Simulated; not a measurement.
A starting guess for Lu:

```yaml
crystal:
  lattice:
    - [3.51000, 0.00000, 0.00000]
    - [-1.75500, 3.03975, 0.00000]
    - [0.00000, 0.00000, 5.56335]
  atoms:
    - { symbol: Lu, position: [0.33333, 0.66667, 0.75000] }
    - { symbol: Lu, position: [0.66667, 0.33333, 0.25000] }
```

What pressure does the unnamed program at the r²SCAN level (PAW) find here?

-1.0 GPa.

Cell and atoms are relaxed under the start's symmetry. What changes?

The volume shrinks by 2.4 % and the energy changes by -4 meV/atom; space group P6_3/mmc. Structure at the end of this first relaxation, on a coarse k-mesh:
```yaml
crystal:
  lattice:
    - [3.50120, 0.00000, 0.00000]
    - [-1.75060, 3.03213, 0.00000]
    - [0.00000, 0.00000, 5.45698]
  atoms:
    - { symbol: Lu, position: [0.33333, 0.66667, 0.75000] }
    - { symbol: Lu, position: [0.66667, 0.33333, 0.25000] }
```

The r²SCAN relaxation kept the symmetry of its start. Spin–orbit coupling is left out wherever it is not named.

Potentials: the later of the program's two PAW sets.
